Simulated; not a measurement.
input.yaml

```yaml
crystal:
  lattice:
    - [4.071548, 0.0, 0.0]
    - [0.0, 4.071548, 0.0]
    - [0.0, 0.0, 4.071548]
  atoms:
    - { symbol: Li, position: [0.0, 0.0, 0.0] }
    - { symbol: Ga, position: [0.5, 0.0, 0.5] }
    - { symbol: Ga, position: [0.0, 0.5, 0.5] }
    - { symbol: Ga, position: [0.5557945037, 0.4306897524, 0.0237870215] }
basis:
  ecutwfc: 420
kpoints:
  mp_grid: { grid: [10, 10, 10] }
hamiltonian:
  xc: pbe
scf:
  occupations: { method: gaussian, width: 0.1 }
output:
  forces: true
  stress: true
  eigenvalues: true
```

Launched with
```bash
dft run input.yaml --threads 1 --pin off --max-ram 1331MiB --backend cpu --events-out ev --progress --plain --runs-dir out
```

Method: DFT PBE, scalar-relativistic, plane waves, PAW.

Part of what the program printed, abridged (iterations and final results):

```
SCF iter   1: F=—  HF=-11554.299521 eV  |F-HF|=—  |Δ(HF+E_count)|=         —  Δρ=1.15e-3  dr2=1.04e-3  ethr=1.77e-3  ⟨swp⟩=5.5  Hψ=53496  notcnv=0
SCF iter   2: F=—  HF=-11554.298433 eV  |F-HF|=—  |Δ(HF+E_count)|=   1.09e-3  Δρ=8.33e-4  dr2=5.98e-4  ethr=2.47e-6  ⟨swp⟩=2.0  Hψ=22849  notcnv=0
SCF iter   3: F=—  HF=-11554.298421 eV  |F-HF|=—  |Δ(HF+E_count)|=   1.16e-5  Δρ=4.19e-4  dr2=1.67e-4  ethr=1.42e-6  ⟨swp⟩=2.0  Hψ=20985  notcnv=0
SCF iter   4: F=—  HF=-11554.298396 eV  |F-HF|=—  |Δ(HF+E_count)|=   2.54e-5  Δρ=2.30e-4  dr2=1.65e-5  ethr=3.97e-7  ⟨swp⟩=2.0  Hψ=15245  notcnv=0
SCF iter   5: F=—  HF=-11554.298375 eV  |F-HF|=—  |Δ(HF+E_count)|=   2.08e-5  Δρ=9.60e-5  dr2=3.03e-6  ethr=3.94e-8  ⟨swp⟩=2.0  Hψ=20309  notcnv=0
SCF iter   6: F=—  HF=-11554.298374 eV  |F-HF|=—  |Δ(HF+E_count)|=   5.22e-7  Δρ=2.26e-5  dr2=2.25e-7  ethr=7.21e-9  ⟨swp⟩=2.0  Hψ=21749  notcnv=0
SCF iter   7: F=-11554.298374 eV  HF=-11554.298374 eV  |F-HF|=6.64e-8  |Δ(HF+E_count)|=   2.41e-7  Δρ=9.47e-6  dr2=4.91e-8  ethr=2.38e-10  ⟨swp⟩=6.6  Hψ=58262  notcnv=0
SCF 1 converged in 7 iterations: F = -11554.298374 eV  dr2 = 4.91e-8
SCF converged after 7 iterations
Free energy (F): -11554.298374 eV
Harris-Foulkes:  -11554.298374 eV  (|F-HF|=6.64e-8)
Internal energy: -11554.290177 eV  (E = F + TS)
E sigma→0 (E₀):  -11554.294275 eV
Entropy (-TS):   -0.008197 eV (-2.049 meV/atom)
Fermi energy:    8.788335 eV
--- Per-component energies (eV) ---
  E_band       = -212.993952
  E_kinetic    = 367.968090
  E_local      = -5806.424357  (includes V_loc(G=0)·N_el)
  E_nonlocal   = 1234.014380
  E_hartree    = 2706.425485
  E_xc         = -219.466986
  E_vxc        = -189.264985  (∫ρ·V_xc dr)
  E_paw        = -5979.073645  (= ΣΔE_a)
  E_vpaw       = -1232.123502  (= ΣTr[D̂ρ^β])
  E_aug_tail   = -0.000319  (compensation charges beyond the density's cutoff)
  E_ewald      = -3857.732823
  E_smearing   = -0.008197  (= −TS)
--- Forces (eV/Å), atoms counted from 1 ---
  atom   1  Li     0.34233483    -0.38725887    -0.03051599
  atom   2  Ga    -0.11406905    -0.48850689     0.24338893
  atom   3  Ga     0.38106851     0.12320612     0.20796720
  atom   4  Ga    -0.60932621     0.75254720    -0.42084133
--- Stress (GPa, compression-positive) ---
        1.100833      -0.632854       0.509206
       -0.632854       1.273503      -0.696887
        0.509206      -0.696888       1.510867
  P = ⅓ Tr σ = 1.2951 GPa (12.951 kbar)
--- Band table (eV; the first three rows and the last of 504) ---
  k-point 0: bands = ["-37.6764", "-6.3296", "-6.3213", "-6.3043", "-6.2773", "-6.1995", "-6.1607", "-6.0631", "-6.0163", "-5.9943", "-5.9569", "-5.9307", "-5.8774", "-5.8607", "-5.8210", "-5.8162", "-1.8398", "6.3767", "6.5238", "6.8326", "7.3238", "7.5402", "11.7082", "14.4864", "14.7114", "14.9211"]
  k-point 1: bands = ["-37.6764", "-6.3276", "-6.3119", "-6.3011", "-6.2652", "-6.1934", "-6.1584", "-6.0691", "-6.0179", "-5.9927", "-5.9663", "-5.9308", "-5.8833", "-5.8665", "-5.8256", "-5.8201", "-1.7573", "5.3628", "6.5970", "6.9008", "7.4160", "8.5426", "11.9356", "13.6993", "14.3158", "14.6064"]
  k-point 2: bands = ["-37.6763", "-6.3178", "-6.2926", "-6.2842", "-6.2350", "-6.1767", "-6.1517", "-6.0838", "-6.0233", "-6.0010", "-5.9818", "-5.9313", "-5.9020", "-5.8836", "-5.8459", "-5.8207", "-1.5118", "3.9971", "6.8587", "7.1828", "7.6428", "9.6715", "12.4543", "12.5490", "13.2498", "13.5852"]
  k-point 503: bands = ["-37.6758", "-6.2587", "-6.2315", "-6.2243", "-6.2035", "-6.1750", "-6.1445", "-6.1399", "-6.0160", "-5.9986", "-5.9874", "-5.9841", "-5.9666", "-5.8878", "-5.8617", "-5.8501", "3.3924", "3.8543", "3.9857", "4.8443", "5.5746", "5.6020", "6.0661", "11.0353", "19.7892", "19.9511"]
```

The run converged.

Run time: the PBE single point behind this (4 atoms in its input) took 2.3 min of wall time on one thread (processor not recorded). The program was a development build.
